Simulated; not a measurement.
Relaxed Ta$_{2}$O$_{5}$ (space group Pmmm):

```
Ta2O5
1.0
    3.64920     0.00000     0.00000
    0.00000     3.83711     0.00000
    0.00000     0.00000     6.36506
Ta O
2 5
Direct
  0.50000   0.00000   0.50000
  0.00000   0.00000   0.00000
  0.50000   0.50000   0.50000
  0.00000   0.00000   0.67905
  0.00000   0.00000   0.32095
  0.00000   0.50000   0.00000
  0.50000   0.00000   0.00000
```

The atoms are displaced by Q × the pattern below (from a DFPT mode at Γ, largest move 1; Q in Å), at fixed cell.

```tsv
atom	x	y	z
Ta1	0.000	0.000	0.053
Ta2	0.000	0.000	0.059
O3	0.000	0.000	-0.081
O4	0.000	0.000	-0.146
O5	0.000	0.000	-0.146
O6	0.000	0.000	0.110
O7	0.000	0.000	-1.000
```

Method: LDA (plane waves to 420 eV, PAW, scalar-relativistic). k mesh 9×9×5 (Γ-centred), Fermi-Dirac smearing 0.05 eV. E stands for the smeared free energy. Spin-orbit coupling is left out, though Ta is heavy. Ta2O5 is run without spin polarisation. Ta2O5 was relaxed with its symmetry unable to fall. This structure of Ta2O5 comes from the Materials Project and wasn't matched to a measured cell, so whether it has been observed is unchecked. ΔE is measured from the undisplaced structure.

| Q (Å) | ΔE (meV/cell) |
|---|---|
| -0.660 | -644 |
| -0.550 | withheld |
| -0.440 | -509 |
| -0.330 | -371 |
| -0.220 | -209 |
| -0.110 | -63 |
| 0.000 | 0 |
| 0.110 | -63 |
| 0.220 | -209 |
| 0.330 | -371 |
| 0.440 | -509 |
| 0.550 | withheld |
| 0.660 | -644 |

**Question.** Fit an even polynomial form (powers 2, 4, 6) to the given rows and predict ΔE at Q = 0.550.

**Answer.** Least squares on the 11 given rows: ΔE = (-4897)·Q² + (14920)·Q⁴ + (-16220)·Q⁶, in meV/cell with Q in Å; root-mean-square residual 4.4 meV/cell. At 0.550 the fit gives -565 meV/cell; the calculation gives -605 meV/cell, so the interpolation is off by 40 (+6.6 %). The quadratic term alone would give -1481 meV/cell: it is negative, as the undisplaced cell is unstable along this move.

(A displaced cell: forces are minus the slopes of the energy, force constants its curvatures, and phonons follow from these.)
